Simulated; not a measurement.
**Property card for two-dimensional Si**

Si:
```xyz
6
Lattice="5.7188 0.0000 0.0000 0.0000 7.0887 0.0000 0.0000 0.0000 28.0000" Properties=species:S:1:pos:R:3 pbc="T T F"
Si     2.8594     2.4907    14.4465
Si     2.8594     4.5980    13.5535
Si     4.5855     1.1351    13.9253
Si     4.5855     5.9536    14.0747
Si     1.1333     1.1351    13.9253
Si     1.1333     5.9536    14.0747
```
Free-standing layer in the xy plane with vacuum along z and no interaction between images.

Method: plane-wave PAW r²SCAN+D4. Lattice and atoms are relaxed at this level; other levels are named.

### Structure

```yaml
In-plane lattice: a = 5.719 Å, b = 7.089 Å
distance_between_the_outermost_nuclei: 0.89 Å
```

### Electronic structure

```yaml
electronic_character: metallic
work_function: 4.49 eV
```

Space group P2/m. The layer was typed in or built on a layer type; whether it exists free-standing was not checked. Symmetry was held in the r²SCAN+D4 relaxation; whether a distortion lowers the energy is not shown.

Potentials: the later of the program's two PAW sets.
